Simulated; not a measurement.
Input file for the program:

Input:
```yaml
crystal:
  lattice:
    - [4.1881556135, 0.0, 0.0]
    - [-2.0940778068, 3.6270491563, 0.0]
    - [0.0, 0.0, 15.9011594382]
  atoms:
    - { symbol: Y, position: [0.0, 0.0, 0.75] }
    - { symbol: Y, position: [0.0, 0.0, 0.25] }
    - { symbol: Y, position: [0.0, 0.0, 0.5] }
    - { symbol: Y, position: [0.0, 0.0, 0.0] }
    - { symbol: Zn, position: [0.6666666667, 0.3333333333, 0.8536216499] }
    - { symbol: Zn, position: [0.3333333333, 0.6666666667, 0.1463783501] }
    - { symbol: Zn, position: [0.3333333333, 0.6666666667, 0.3536216499] }
    - { symbol: Zn, position: [0.6666666667, 0.3333333333, 0.6463783501] }
    - { symbol: Ge, position: [0.6666666667, 0.3333333333, 0.1145433357] }
    - { symbol: Ge, position: [0.3333333333, 0.6666666667, 0.8854566643] }
    - { symbol: Ge, position: [0.3333333333, 0.6666666667, 0.6145433357] }
    - { symbol: Ge, position: [0.6666666667, 0.3333333333, 0.3854566643] }
kpoints:
  mp_grid: { grid: [11, 11, 3] }
  band_path:
    path:
      - [[0.0, 0.0, 0.0], [0.5, 0.0, 0.0], [0.3333333333, 0.3333333333, 0.0], [0.0, 0.0, 0.0], [0.0, 0.0, 0.5], [0.5, 0.0, 0.5], [0.3333333333, 0.3333333333, 0.5], [0.0, 0.0, 0.5]]  # Γ-M-K-Γ-A-L-H-A
      - [[0.5, 0.0, 0.5], [0.5, 0.0, 0.0]]  # L-M
      - [[0.3333333333, 0.3333333333, 0.5], [0.3333333333, 0.3333333333, 0.0]]  # H-K
    npoints: 12
hamiltonian:
  xc: r2scan
  pseudopotentials: { paw: { folder: ./paw }, kind: paw }
scf:
  n_extra_bands: 24
  convergence: { dr2_threshold: 0.0000000001 }
  occupations: { method: gaussian, width: 0.05 }
checkpoint: { write: metal.run }
output:
  forces: true
  stress: true
  eigenvalues: true
  cutoff_correction: 700 eV
  dos:
    e_range: [-15.0, 12.0]
    de: 0.05
    nscf_kmesh: { grid: [17, 17, 4] }
    projected: { site_lists: { cell: [Ge, Y, Zn] } }
```

Output (shortened):

```
Pseudopotential: Y, paw, valence charge 11
Pseudopotential: Zn, paw, valence charge 12
Pseudopotential: Ge, paw, valence charge 14
Functional definition: r2SCAN
Crystal: 12 atoms, lattice volume = 241.549 Å³
Basis set: ecut = 500 eV, 6135 PW (Γ), exchange–correlation on 128×128×480 points (64 copies of the dense FFT grid, shifted against one another)
Bands: 98, of which v1, the nominal top of the filled ones, is band 74 counted from 1 (73 counted from 0)
Symmetry: 24 space group operations
Space group: P63/mmc (ITA 194), of the structure as read, at distance tolerance 6.2e-5 Å
k-points: 32 of 363
SCF iter   1: F=—  HF=-45962.954545 eV  |F-HF|=—  |Δ(HF+E_count)|=         —  Δρ=4.53e-2  dr2=6.05e0  dr2_τ=9.98e-2  ethr=3.10e-3  ⟨swp⟩=5.2  Hψ=11568  notcnv=0  defer=78
preconditioner: auto → Resta (q_TF=auto, 2.514 Å⁻¹)
SCF iter   2: F=—  HF=-45962.579026 eV  |F-HF|=—  |Δ(HF+E_count)|=   3.76e-1  Δρ=2.53e-2  dr2=7.44e-1  dr2_τ=4.55e-2  ethr=3.10e-3  ⟨swp⟩=2.3  Hψ=4925  notcnv=0  defer=565
SCF iter   3: F=—  HF=-45962.603073 eV  |F-HF|=—  |Δ(HF+E_count)|=   2.40e-2  Δρ=1.25e-2  dr2=3.12e-1  dr2_τ=4.02e-3  ethr=5.02e-4  ⟨swp⟩=2.1  Hψ=4987  notcnv=0  defer=556
SCF iter   4: F=—  HF=-45962.707475 eV  |F-HF|=—  |Δ(HF+E_count)|=   1.04e-1  Δρ=7.23e-3  dr2=8.86e-2  dr2_τ=2.67e-3  ethr=2.11e-4  ⟨swp⟩=2.0  Hψ=4008  notcnv=0  defer=556
SCF iter   5: F=—  HF=-45962.732203 eV  |F-HF|=—  |Δ(HF+E_count)|=   2.47e-2  Δρ=1.92e-3  dr2=1.42e-2  dr2_τ=7.38e-4  ethr=5.99e-5  ⟨swp⟩=2.0  Hψ=5425  notcnv=0  defer=560
SCF iter   6: F=—  HF=-45962.734881 eV  |F-HF|=—  |Δ(HF+E_count)|=   2.68e-3  Δρ=6.05e-4  dr2=6.94e-4  dr2_τ=4.11e-5  ethr=9.59e-6  ⟨swp⟩=2.0  Hψ=3789  notcnv=0  defer=560
SCF iter   7: F=—  HF=-45962.735688 eV  |F-HF|=—  |Δ(HF+E_count)|=   8.07e-4  Δρ=2.42e-4  dr2=1.18e-4  dr2_τ=1.53e-6  ethr=4.69e-7  ⟨swp⟩=2.0  Hψ=4820  notcnv=0  defer=560
SCF iter   8: F=—  HF=-45962.735846 eV  |F-HF|=—  |Δ(HF+E_count)|=   1.57e-4  Δρ=1.43e-4  dr2=4.44e-5  dr2_τ=7.56e-7  ethr=7.96e-8  ⟨swp⟩=2.0  Hψ=4822  notcnv=0  defer=560
SCF iter  14: F=-45962.736015 eV  HF=-45962.736015 eV  |F-HF|=2.91e-11  |Δ(HF+E_count)|=  1.16e-10  Δρ=1.22e-7  dr2=2.87e-11  dr2_τ=1.42e-12  ethr=1.00e-12  ⟨swp⟩=9.8  Hψ=16193  notcnv=0
SCF 1 converged in 14 iterations: F = -45962.736015 eV  dr2 = 2.87e-11
NSCF: frozen V_eff on 111 k-points
NSCF: frozen V_eff on 99 k-points
SCF converged after 14 iterations
Free energy (F): -45962.736015 eV
Harris-Foulkes:  -45962.736015 eV  (|F-HF|=2.91e-11)
Internal energy: -45962.733741 eV  (E = F + TS)
E sigma→0 (E₀):  -45962.734878 eV
Entropy (-TS):   -0.002273 eV (-0.189 meV/atom)
Estimated correction to a cutoff of 700 eV: -0.013940 eV
Fermi energy:    11.538418 eV
--- Per-component energies (eV) ---
  E_band       = -691.745317
  E_kinetic    = 2229.263556
  E_local      = -18240.429703  (includes V_loc(G=0)·N_el)
  E_nonlocal   = 4260.892752
  E_hartree    = 7733.693074
  E_xc         = -1247.171448
  E_vxc        = -1412.436963  (∫ρ·V_xc dr)
  E_paw        = -27084.514087  (= ΣΔE_a)
  E_vpaw       = -3072.769636  (= ΣTr[D̂ρ^β])
  E_aug_tail   = 0.000286  (compensation charges beyond the density's cutoff)
  E_vtau       = 76.348686  (kinetic-family band-sum trace: ∫τ·v_τ [+ j·A + Jᵃ·Aᵃ] dr)
  E_ewald      = -13608.778850
  E_core_change = -5.689320  (= ΣΔE_core)
  E_smearing   = -0.002273  (= −TS)
  E_closure    = 0.000000  (closes the sum)
  Σ components = -45962.736015   (vs F -45962.736015, Δ=0.00e0)
  [band-id]    e_kinetic+e_local+e_nonlocal+2·e_hartree+e_vxc+e_vpaw+e_augmentation_tail+e_vtau = -691.744875   (vs E_band -691.745317, Δ=4.42e-4)
--- Forces (eV/Å), atoms counted from 1 ---
  atom   1  Y      0.00000000     0.00000000     0.00000000
  atom   2  Y      0.00000000     0.00000000     0.00000000
  atom   3  Y      0.00000000     0.00000000     0.00000000
  atom   4  Y      0.00000000     0.00000000     0.00000000
  atom   5  Zn     0.00000000     0.00000000    -0.00104762
  atom   6  Zn     0.00000000     0.00000000     0.00104762
  atom   7  Zn     0.00000000     0.00000000    -0.00104762
  atom   8  Zn     0.00000000     0.00000000     0.00104762
  atom   9  Ge     0.00000000     0.00000000    -0.00104908
  atom  10  Ge     0.00000000     0.00000000     0.00104908
  atom  11  Ge     0.00000000     0.00000000    -0.00104908
  atom  12  Ge     0.00000000     0.00000000     0.00104908
  max |Σ_I F_I| component: 4.86e-17 eV/Å
--- Stress (GPa, compression-positive) ---
        0.001046       0.000000       0.000000
        0.000000       0.001046       0.000000
        0.000000       0.000000       0.001701
  P = ⅓ Tr σ = 0.0013 GPa (0.013 kbar)
--- Band table (eV; the first three rows and the last of 32) ---
  k-point 0: bands = ["-33.1312", "-33.1312", "-32.8085", "-32.8085", "-13.3404", "-13.3404", "-13.3399", "-13.3399", "-13.3264", "-13.3264", "-13.3254", "-13.3254", "-13.2939", "-13.2939", "-13.2904", "-13.2904", "-13.2904", "-13.2904", "-13.2873", …
  k-point 1: bands = ["-33.1312", "-33.1312", "-32.8085", "-32.8085", "-13.3403", "-13.3403", "-13.3401", "-13.3401", "-13.3261", "-13.3261", "-13.3256", "-13.3256", "-13.2934", "-13.2934", "-13.2921", "-13.2921", "-13.2888", "-13.2888", "-13.2877", …
  k-point 2: bands = ["-33.1307", "-33.1307", "-32.8080", "-32.8080", "-13.3397", "-13.3396", "-13.3393", "-13.3391", "-13.3276", "-13.3269", "-13.3259", "-13.3250", "-13.2947", "-13.2942", "-13.2914", "-13.2910", "-13.2908", "-13.2903", "-13.2882", …
  k-point 31: bands = ["-33.1244", "-33.1243", "-32.8012", "-32.8011", "-13.3441", "-13.3439", "-13.3290", "-13.3286", "-13.3262", "-13.3259", "-13.3248", "-13.3240", "-13.3024", "-13.3019", "-13.2995", "-13.2975", "-13.2961", "-13.2956", "-13.2902", …
```

Cost: roughly 6 core-minutes on shared cores.

Space group P6_3/mmc. The first step of the workflow began from a Materials Project structure, measured or hypothetical; the Crystallography Open Database copy checked does not list it. Its standing as an ambient phase is unchecked. Symmetry was held in the r²SCAN relaxation; whether a distortion lowers the energy is not shown. No spin polarisation was allowed. Scalar-relativistic: spin–orbit coupling is off unless named, which matters more the heavier the elements.

Potentials: the earlier of the program's two PAW sets. The files were generated under PBE; for other functionals the program regenerates the frozen cores, and for LDA and PBEsol the local potential too.

The program is a plane-wave DFT code.
